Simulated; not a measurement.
This input for AcTe in the WC-type structure was spoiled on purpose:

```yaml
crystal:
  lattice:
    - [4.383350053709, 2.886743497881e-11, 0.0]
    - [-2.19167502688, 3.796092500178, 0.0]
    - [0.0, 0.0, 4.3573230942]
  atoms:
    - { symbol: Ac, position: [-3.700743415525e-17, 0.0, 0.0] }
    - { symbol: Te, position: [0.6666666666667, 0.3333333333333, 0.5] }
basis:
  ecutwfc: 600
  ecutrho_ratio: 0
kpoints:
  mp_grid: { grid: [8, 8, 8] }
hamiltonian:
  xc: pbesol
scf:
  occupations: { method: gaussian, width: 0.05 }
  max_iter: 50
output:
  forces: true
  stress: true
```

Launched as:
```sh
dft run input.yaml --threads 4 --pin off --max-ram 4096MiB --backend cpu --events-out ev --progress --plain --runs-dir out
```

Task: What is wrong with it?

Result: A density cutoff under the waves'. Against the sound input: basis.ecutrho_ratio: 5 → 0 (the cap on iterations is only a precaution).

What the program printed:

```
Error: invalid value for `basis.ecutrho_ratio`: must be in [1, 1024]; got 0
```

The input was refused before any iteration. Cost: 0.1 s on 4 threads of Arm Neoverse V1 (shared host), peak memory 0.09 GiB. The run before the change (PBEsol, 600 eV, 8×8×8 mesh) gave:

| run | P (GPa) | gap on the mesh (eV) | cell moment (μB) | largest force component (eV/Å) |
| --- | --- | --- | --- | --- |
| sound | 0.0 | metal | – | 0.000 |

The start was a prototype's sites filled with these elements, not a measured cell.

Of that run: The cell is a metal with an odd number of electrons, and spin polarisation wasn't tried.
